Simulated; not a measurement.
MgO:
```
MgO
1.0
    2.65990     0.00000     0.00000
    0.00000     2.65990     0.00000
    0.00000     0.00000     2.65990
Mg O
1 1
Direct
  0.00000   0.00000   0.00000
  0.50000   0.50000   0.50000
```

Relaxed with PBE, computed with an electronic-structure code (PAW).

Space group Pm-3m (CsCl type). This is a known high-pressure phase of the composition, computed here at zero pressure and temperature. The PBE relaxation kept the symmetry of its start; its stability against distortions is not shown here.

Potentials: the earlier of the program's two PAW sets.
